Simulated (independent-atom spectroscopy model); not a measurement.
Calculated for a thin film: kinematic factor at the mean atomic weight, Rutherford cross section in the laboratory frame with L'Ecuyer screening, area = atoms × cross section. Energy loss, isotope splitting and nuclear resonances are left out, resolution is ideal, and atoms about as light as the ion give no peak. Conditions: 2 MeV ⁴He ions, scattering angle 120°.

**Question.** Which composition gives this spectrum?

```
energy (keV)  relative intensity
         927                 3.7
        1812                22.6
        1846               100.0
```

In this model the signal per atom, relative to the largest, is 0.0157 for the peak at 927, 0.678 for the peak at 1812, 1.00 for the peak at 1846.

A. Sm₃SbO₃
B. Sm₃SbO₇
C. Sm₂SbO₂
D. SmSbO₄

**Answer.** B. Assignments: 927 O, 1812 Sb, 1846 Sm. Intensity over signal per atom gives O 3.7/0.0157 ≈ 230, Sb 22.6/0.678 ≈ 33, Sm 100.0/1.00 ≈ 100, in the ratio 7 : 1 : 3.
